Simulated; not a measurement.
## From formation energies to a reaction energy: Tb5C

These are results of DFT PBE, scalar-relativistic, plane waves, PAW, and for the lanthanide a 4f-in-core norm-conserving potential, in the program, not measurements. All cells share a 690 eV cutoff and Γ-centred k meshes spaced at most about 0.3 Å⁻¹ (about 0.25 or finer for metals, 2π included). No spin polarisation.

The zero of energy is the elements' standard structures at the same level; no fitted shifts are applied.

All energies are static (0 K, no zero-point motion). The reference form of C is held partly by dispersion forces, which this level lacks.

A trial structure of Tb5C (reached from: Mg5Sn type (P-62m); relaxed: space group P-62m (No. 189), a = 7.626 Å, c = 3.512 Å) has a formation energy of 0.420 eV/atom. At its composition the lowest mixture among the elements and 3 reference phases computed alike (others may be missing) consists of these:

```json
{"phase": "Tb (solid)", "source": "element", "ΔE_f (eV/atom)": "0.000"}
{"phase": "Tb2C (R-3m)", "source": "Materials Project", "ΔE_f (eV/atom)": "-0.258"}
```

Question: Write the balanced decomposition and find its energy per atom, per formula unit and per mole of formula units.

Answer: Balancing Tb and C gives Tb5C → 3 Tb + Tb2C. The left side holds 6 atoms, and the products take 3/6 (Tb) and 3/6 (Tb2C) of them. The mixture therefore lies at 3/6 × (0.000) + 3/6 × (-0.258) = -0.129 eV/atom. The reaction energy is -0.129 − (0.420) = -0.549 eV/atom. Times 6 atoms that is -3.294 eV per Tb5C, and times 96.485 it is -318 kJ per mole of Tb5C. Decomposition is downhill, so the trial structure is unstable against this mixture.

The lanthanide is trivalent by construction, without f bands, f moments or other valences. The reference runs of the other elements, and any phases without the lanthanide, used 420 eV, which shifts energies against them by under 10 meV/atom. The lanthanide's reference is the lowest of its hcp, dhcp and fcc cells.
